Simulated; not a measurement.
A run. Input:

Input:
```yaml
crystal:
  lattice:
    - [3.0345079576, 0.0, 0.0]
    - [0.0, 3.0345079576, 0.0]
    - [0.0, 0.0, 3.6704071069]
  atoms:
    - { symbol: Cd, position: [0.0, 0.0, 0.0] }
    - { symbol: Pd, position: [0.5, 0.5, 0.5] }
kpoints:
  mp_grid: { grid: [13, 13, 11] }
hamiltonian:
  xc: r2scan
  pseudopotentials: { kind: paw }
scf:
  occupations: { method: gaussian, width: 0.1 }
relax:
  f_tol: 0.01
  max_steps: 60
  cell: { stress_tol: 0.015 }
output: { eigenvalues: true }
```

Output (shortened):

```
Pseudopotential: Cd, paw, valence charge 20
Pseudopotential: Pd, paw, valence charge 18
Functional definition: r2SCAN
Crystal: 2 atoms, lattice volume = 33.798 Å³
Basis set: ecut = 500 eV, 861 PW (Γ), exchange–correlation on 96×96×108 points (64 copies of the dense FFT grid, shifted against one another)
Bands: 23, of which v1, the nominal top of the filled ones, is band 19 counted from 1 (18 counted from 0)
Symmetry: 16 space group operations
Space group: P4/mmm (ITA 123), of the structure as read, at distance tolerance 3.2e-5 Å
k-points: 168 of 1859
SCF iter   1: F=—  HF=-15254.847488 eV  |F-HF|=—  |Δ(HF+E_count)|=         —  Δρ=1.25e-2  dr2=3.96e-2  dr2_τ=1.41e-2  ethr=1.77e-3  ⟨swp⟩=5.4  Hψ=15729  notcnv=0
preconditioner: auto → none
SCF iter   2: F=—  HF=-15254.863061 eV  |F-HF|=—  |Δ(HF+E_count)|=   1.56e-2  Δρ=1.05e-2  dr2=3.22e-2  dr2_τ=2.86e-3  ethr=1.04e-4  ⟨swp⟩=2.0  Hψ=6755  notcnv=0  defer=13
SCF iter   3: F=—  HF=-15254.856801 eV  |F-HF|=—  |Δ(HF+E_count)|=   6.26e-3  Δρ=4.07e-3  dr2=2.89e-3  dr2_τ=3.34e-4  ethr=8.47e-5  ⟨swp⟩=2.0  Hψ=5316  notcnv=0  defer=13
SCF iter   4: F=—  HF=-15254.856408 eV  |F-HF|=—  |Δ(HF+E_count)|=   3.93e-4  Δρ=1.19e-3  dr2=2.53e-4  dr2_τ=1.38e-5  ethr=7.61e-6  ⟨swp⟩=1.5  Hψ=5054  notcnv=0  defer=4
SCF iter   5: F=—  HF=-15254.856383 eV  |F-HF|=—  |Δ(HF+E_count)|=   2.42e-5  Δρ=2.80e-4  dr2=1.12e-5  dr2_τ=1.91e-6  ethr=6.65e-7  ⟨swp⟩=2.3  Hψ=5540  notcnv=0  defer=2
SCF iter   6: F=—  HF=-15254.856395 eV  |F-HF|=—  |Δ(HF+E_count)|=   1.12e-5  Δρ=7.57e-5  dr2=1.14e-6  dr2_τ=1.11e-7  ethr=2.95e-8  ⟨swp⟩=2.0  Hψ=6018  notcnv=0  defer=2
SCF iter   7: F=—  HF=-15254.856395 eV  |F-HF|=—  |Δ(HF+E_count)|=   6.99e-7  Δρ=3.88e-5  dr2=4.20e-7  dr2_τ=1.20e-8  ethr=3.01e-9  ⟨swp⟩=2.0  Hψ=4898  notcnv=0  defer=2
SCF iter   8: F=-15254.856395 eV  HF=-15254.856395 eV  |F-HF|=1.44e-8  |Δ(HF+E_count)|=   5.54e-8  Δρ=1.18e-5  dr2=3.86e-8  dr2_τ=9.82e-10  ethr=2.63e-10  ⟨swp⟩=2.5  Hψ=12814  notcnv=0
SCF 1 converged in 8 iterations: F = -15254.856395 eV  dr2 = 3.86e-8
relax step   1: F+E_penalty+E_count = -15254.85639535 eV  Δ(F+E_penalty+E_count) = +0.000e0 eV  max|allowed force component| = 0.0 eV/Å  Δτ_max = 0.0000 Å  P = +0.021 GPa  Ω = 33.798 Å³  (8 SCF iters, dr2 threshold 1.00e-7 eV, accepted)
Crystal: 2 atoms, lattice volume = 33.806 Å³
iter 1 solved again at ethr=1.45e-8 eV; its pass at ethr=3.10e-3 eV (dr2=5.50e-6 eV) is discarded
SCF iter   1: F=—  HF=-15254.856251 eV  |F-HF|=—  |Δ(HF+E_count)|=         —  Δρ=1.01e-4  dr2=3.61e-6  dr2_τ=1.42e-4  ethr=1.45e-8  ⟨swp⟩=2.6  Hψ=18846  notcnv=0
preconditioner: auto → none
SCF iter   2: F=—  HF=-15254.856413 eV  |F-HF|=—  |Δ(HF+E_count)|=   1.63e-4  Δρ=1.36e-4  dr2=5.40e-6  dr2_τ=3.94e-7  ethr=9.50e-9  ⟨swp⟩=2.4  Hψ=7176  notcnv=0
SCF iter   3: F=—  HF=-15254.856413 eV  |F-HF|=—  |Δ(HF+E_count)|=   5.47e-7  Δρ=6.97e-5  dr2=6.96e-7  dr2_τ=5.70e-8  ethr=9.50e-9  ⟨swp⟩=2.0  Hψ=4755  notcnv=0
SCF iter   4: F=—  HF=-15254.856413 eV  |F-HF|=—  |Δ(HF+E_count)|=   5.84e-7  Δρ=3.63e-5  dr2=2.20e-7  dr2_τ=2.03e-8  ethr=1.83e-9  ⟨swp⟩=2.2  Hψ=5092  notcnv=0
SCF iter   5: F=-15254.856413 eV  HF=-15254.856413 eV  |F-HF|=1.28e-8  |Δ(HF+E_count)|=   1.77e-7  Δρ=7.57e-6  dr2=1.45e-8  dr2_τ=5.80e-10  ethr=9.59e-11  ⟨swp⟩=3.0  Hψ=14430  notcnv=0
SCF 2 converged in 5 iterations: F = -15254.856413 eV  dr2 = 1.45e-8
relax step   2: F+E_penalty+E_count = -15254.85641337 eV  Δ(F+E_penalty+E_count) = -1.802e-5 eV  max|allowed force component| = 0.0 eV/Å  Δτ_max = 0.0000 Å  P = -0.011 GPa  Ω = 33.806 Å³  energy of the carried Pulay correction = -8.510e-6 eV  (5 SCF iters, …
Crystal: 2 atoms, lattice volume = 33.796 Å³
iter 1 solved again at ethr=5.83e-9 eV; its pass at ethr=3.10e-3 eV (dr2=2.22e-6 eV) is discarded
SCF iter   1: F=—  HF=-15254.856397 eV  |F-HF|=—  |Δ(HF+E_count)|=         —  Δρ=7.45e-5  dr2=1.96e-6  dr2_τ=2.55e-5  ethr=5.83e-9  ⟨swp⟩=2.1  Hψ=18457  notcnv=0
preconditioner: auto → none
SCF iter   2: F=—  HF=-15254.856428 eV  |F-HF|=—  |Δ(HF+E_count)|=   3.08e-5  Δρ=9.72e-5  dr2=3.53e-6  dr2_τ=2.82e-7  ethr=5.16e-9  ⟨swp⟩=2.0  Hψ=7074  notcnv=0
SCF iter   3: F=—  HF=-15254.856427 eV  |F-HF|=—  |Δ(HF+E_count)|=   6.73e-7  Δρ=3.13e-5  dr2=1.59e-7  dr2_τ=1.24e-8  ethr=5.16e-9  ⟨swp⟩=2.0  Hψ=4749  notcnv=0
SCF iter   4: F=—  HF=-15254.856427 eV  |F-HF|=—  |Δ(HF+E_count)|=   9.70e-8  Δρ=1.48e-5  dr2=3.32e-8  dr2_τ=4.36e-9  ethr=4.20e-10  ⟨swp⟩=2.4  Hψ=5585  notcnv=0
SCF iter   5: F=—  HF=-15254.856427 eV  |F-HF|=—  |Δ(HF+E_count)|=   3.40e-8  Δρ=8.14e-6  dr2=1.85e-8  dr2_τ=8.79e-10  ethr=8.73e-11  ⟨swp⟩=2.0  Hψ=6396  notcnv=0
SCF iter   6: F=—  HF=-15254.856427 eV  |F-HF|=—  |Δ(HF+E_count)|=  1.07e-10  Δρ=3.69e-6  dr2=3.45e-9  dr2_τ=1.22e-10  ethr=4.86e-11  ⟨swp⟩=1.5  Hψ=4438  notcnv=0
SCF iter   7: F=-15254.856427 eV  HF=-15254.856427 eV  |F-HF|=9.82e-11  |Δ(HF+E_count)|=  1.24e-10  Δρ=1.24e-6  dr2=3.71e-10  dr2_τ=1.28e-11  ethr=3.73e-12  ⟨swp⟩=4.0  Hψ=11746  notcnv=0
SCF 3 converged in 7 iterations: F = -15254.856427 eV  dr2 = 3.71e-10
relax step   3: F+E_penalty+E_count = -15254.85642748 eV  Δ(F+E_penalty+E_count) = -1.411e-5 eV  max|allowed force component| = 0.0 eV/Å  Δτ_max = 0.0000 Å  P = +0.024 GPa  Ω = 33.796 Å³  energy of the carried Pulay correction = +4.090e-6 eV  (7 SCF iters, …
Crystal: 2 atoms, lattice volume = 33.804 Å³
iter 1 solved again at ethr=3.14e-9 eV; its pass at ethr=3.10e-3 eV (dr2=1.19e-6 eV) is discarded
SCF iter   1: F=—  HF=-15254.856415 eV  |F-HF|=—  |Δ(HF+E_count)|=         —  Δρ=5.16e-5  dr2=1.30e-6  dr2_τ=2.34e-6  ethr=3.14e-9  ⟨swp⟩=2.9  Hψ=18795  notcnv=0
preconditioner: auto → none
SCF iter   2: F=—  HF=-15254.856419 eV  |F-HF|=—  |Δ(HF+E_count)|=   3.84e-6  Δρ=8.22e-5  dr2=2.73e-6  dr2_τ=2.13e-7  ethr=3.14e-9  ⟨swp⟩=2.0  Hψ=6300  notcnv=0
SCF iter   3: F=—  HF=-15254.856418 eV  |F-HF|=—  |Δ(HF+E_count)|=   5.69e-7  Δρ=1.48e-5  dr2=6.02e-8  dr2_τ=4.45e-9  ethr=3.14e-9  ⟨swp⟩=2.0  Hψ=4775  notcnv=0
SCF iter   4: F=-15254.856418 eV  HF=-15254.856418 eV  |F-HF|=7.04e-10  |Δ(HF+E_count)|=   1.07e-8  Δρ=3.28e-6  dr2=1.50e-9  dr2_τ=3.07e-10  ethr=4.29e-12  ⟨swp⟩=3.3  Hψ=15715  notcnv=0
SCF 4 converged in 4 iterations: F = -15254.856418 eV  dr2 = 1.50e-9
relax step   4: F+E_penalty+E_count = -15254.85641814 eV  Δ(F+E_penalty+E_count) = +9.340e-6 eV  max|allowed force component| = 0.0 eV/Å  Δτ_max = 0.0000 Å  P = -0.005 GPa  Ω = 33.804 Å³  energy of the carried Pulay correction = -5.724e-6 eV  (4 SCF iters, …
Crystal: 2 atoms, lattice volume = 33.804 Å³
iter 1 solved again at ethr=5.50e-9 eV; its pass at ethr=3.10e-3 eV (dr2=2.09e-6 eV) is discarded
SCF iter   1: F=—  HF=-15254.856426 eV  |F-HF|=—  |Δ(HF+E_count)|=         —  Δρ=9.08e-6  dr2=4.65e-9  dr2_τ=3.07e-8  ethr=5.50e-9  ⟨swp⟩=3.9  Hψ=26136  notcnv=0
preconditioner: auto → none
SCF iter   2: F=—  HF=-15254.856426 eV  |F-HF|=—  |Δ(HF+E_count)|=   4.20e-7  Δρ=4.08e-6  dr2=1.05e-9  dr2_τ=1.06e-9  ethr=1.22e-11  ⟨swp⟩=2.0  Hψ=6801  notcnv=0
SCF iter   3: F=—  HF=-15254.856426 eV  |F-HF|=—  |Δ(HF+E_count)|=   2.61e-9  Δρ=2.25e-6  dr2=1.85e-9  dr2_τ=1.80e-10  ethr=2.77e-12  ⟨swp⟩=2.0  Hψ=6233  notcnv=0
SCF iter   4: F=—  HF=-15254.856426 eV  |F-HF|=—  |Δ(HF+E_count)|=  2.53e-10  Δρ=5.16e-7  dr2=4.31e-11  dr2_τ=1.23e-11  ethr=2.77e-12  ⟨swp⟩=2.4  Hψ=5676  notcnv=0
SCF iter   5: F=—  HF=-15254.856426 eV  |F-HF|=—  |Δ(HF+E_count)|=  5.46e-11  Δρ=1.50e-7  dr2=5.05e-12  dr2_τ=6.17e-13  ethr=1.00e-12  ⟨swp⟩=1.1  Hψ=3879  notcnv=0
SCF iter   6: F=-15254.856426 eV  HF=-15254.856426 eV  |F-HF|=1.82e-12  |Δ(HF+E_count)|=  1.82e-12  Δρ=3.95e-8  dr2=3.93e-13  dr2_τ=8.82e-14  ethr=1.00e-12  ⟨swp⟩=4.4  Hψ=13645  notcnv=0
SCF 5 converged in 6 iterations: F = -15254.856426 eV  dr2 = 3.93e-13
relax step   5: F+E_penalty+E_count = -15254.85642564 eV  Δ(F+E_penalty+E_count) = -7.501e-6 eV  max|allowed force component| = 0.0 eV/Å  Δτ_max = 0.0000 Å  P = -0.005 GPa  Ω = 33.804 Å³  stress off target by 5.31e-3 GPa  SCF on the basis re-selected at this …
basis re-selected at this cell: Δ(F+E_penalty+E_count) = -7.501e-6 eV, ΔP =  0.000 GPa vs the last step
the relaxation is at rest under the 16 symmetry operations that the run kept from its start: a minimum is not shown …
SCF converged after 6 iterations
Stability not checked: this state was not tested for a lower state beside it, because too few of the mixer's solves of this state at the end of the SCF gave a …
Free energy (F): -15254.856426 eV
Harris-Foulkes:  -15254.856426 eV  (|F-HF|=1.82e-12)
Internal energy: -15254.855320 eV  (E = F + TS)
E sigma→0 (E₀):  -15254.855873 eV
Entropy (-TS):   -0.001106 eV (-0.553 meV/atom)
Fermi energy:    18.069859 eV
--- Per-component energies (eV) ---
  E_band       = -530.676185
  E_kinetic    = 1023.028994
  E_local      = -4472.851797  (includes V_loc(G=0)·N_el)
  E_nonlocal   = 251.269406
  E_hartree    = 2010.700536
  E_xc         = -330.007443
  E_vxc        = -480.601658  (∫ρ·V_xc dr)
  E_paw        = -7877.395270  (= ΣΔE_a)
  E_vpaw       = -907.615431  (= ΣTr[D̂ρ^β])
  E_aug_tail   = 0.000118  (compensation charges beyond the density's cutoff)
  E_vtau       = 34.693082  (kinetic-family band-sum trace: ∫τ·v_τ [+ j·A + Jᵃ·Aᵃ] dr)
  E_ewald      = -5858.583006
  E_core_change = -1.016857  (= ΣΔE_core)
  E_smearing   = -0.001106  (= −TS)
  E_closure    = 0.000000  (closes the sum)
  Σ components = -15254.856426   (vs F -15254.856426, Δ=0.00e0)
  [band-id]    e_kinetic+e_local+e_nonlocal+2·e_hartree+e_vxc+e_vpaw+e_augmentation_tail+e_vtau = -530.676214   (vs E_band -530.676185, Δ=-2.97e-5)
--- Forces (eV/Å), atoms counted from 1 ---
  atom   1  Cd     0.00000000     0.00000000     0.00000000
  atom   2  Pd     0.00000000     0.00000000     0.00000000
  max |Σ_I F_I| component: 0.0 eV/Å
--- Stress (GPa, compression-positive) ---
       -0.005310       0.000000       0.000000
        0.000000      -0.005310       0.000000
        0.000000       0.000000      -0.004572
  P = ⅓ Tr σ = -0.0051 GPa (-0.051 kbar)
--- Band table (eV; the first three rows and the last of 168) ---
  k-point 0: bands = ["-87.5264", "-68.5958", "-47.6677", "-47.6677", "-47.6367", "-33.5478", "-33.4648", "-33.4648", "8.1426", "8.3525", "9.1975", "9.1975", "9.3081", "9.4293", "14.3434", "14.6991", "16.1550", "16.1550", "16.4442", "21.1891", "26.6852", "26.6852", "27.3654"]
  k-point 1: bands = ["-87.5264", "-68.5958", "-47.6677", "-47.6677", "-47.6368", "-33.5485", "-33.4648", "-33.4648", "8.1521", "8.3757", "9.2001", "9.2001", "9.4272", "9.4325", "14.3246", "14.6763", "16.1001", "16.1001", "16.4368", "20.5217", "26.8958", "26.8958", "28.2000"]
  k-point 2: bands = ["-87.5264", "-68.5957", "-47.6677", "-47.6677", "-47.6371", "-33.5503", "-33.4648", "-33.4648", "8.1777", "8.4384", "9.2073", "9.2073", "9.4409", "9.7812", "14.2738", "14.5924", "15.9575", "15.9575", "16.4170", "19.1448", "27.5027", "27.5027", "30.0717"]
  k-point 167: bands = ["-87.5230", "-68.5855", "-47.6947", "-47.6947", "-47.6336", "-33.5415", "-33.5370", "-33.5370", "8.3971", "8.6830", "8.6913", "9.5266", "9.8256", "13.6042", "13.8306", "13.9039", "16.2141", "17.0498", "21.9123", "22.8457", "23.2539", "23.6869", "24.6226"]
--- Relaxed structure (4 steps of the walk, 4 accepted, 1 SCFs on fresh bases) ---
  F+E_penalty+E_count = -15254.85642564 eV   max|allowed force component| = 0.0 eV/Å   (the final SCF, on the basis selected at the relaxed cell)
  cell:  # Å, volume = 33.8037 Å³
    - [3.031937569373005, 0.0, 0.0]
    - [0.0, 3.031937569373005, 0.0]
    - [0.0, 0.0, 3.6772592586416275]
  atoms:
    - { symbol: Cd, position: [0.0, 0.0, 0.0] }
    - { symbol: Pd, position: [0.4999999999999999, 0.4999999999999999, 0.5] }
```

Cost: around 90 core-seconds (rough) on shared cores.

The workflow started from a Materials Project entry (that database holds measured and hypothetical structures alike); the Crystallography Open Database files this formula in space group No. 123, but the cells were not matched. Its standing as an ambient phase is unchecked. Symmetry was held in the r²SCAN relaxation; its stability against distortions is not shown here. The run is not spin-polarised. Scalar-relativistic: spin–orbit coupling is off unless named, which matters more the heavier the elements.

Potentials: the later of the program's two PAW sets.

The program is a plane-wave DFT code.
